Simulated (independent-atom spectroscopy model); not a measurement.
# Angle-resolved photoemission from 0.62 nm GaP on Al₂O₃

Model calculation of the angle-resolved photoelectron peak ratio of a uniform film on a substrate, with effective attenuation lengths from TPP-2M inelastic mean free paths (nominal band gaps) corrected for elastic scattering by the single-scattering albedo, Dirac-Hartree-Slater cross sections, magic-angle geometry in the dipole approximation. Angles are from the surface normal. Film GaP (3.67 g/cm³) on Al₂O₃ (3.95 g/cm³), photon energy 1486.7 eV, peaks Ga 2p3/2 (film) and O 1s (substrate).

Attenuation lengths: 0.896 nm for the film peak in the film, 1.92 nm for the substrate peak in the film and 2.06 nm in the substrate.

The ratio is R = R∞·[1 − exp(−d/(L_f cos θ))]/exp(−d/(L_s cos θ)), with L_f and L_s the first two lengths and R∞ = 0.9990 the ratio of the bulk signals, which holds the third.

```
emission angle (°)  film/substrate ratio
                 0                 0.689
                10                 0.700
                20                 0.734
                30                 0.798
                40                 0.906
                45                 0.984
                50                  1.09
                55                  1.23
```
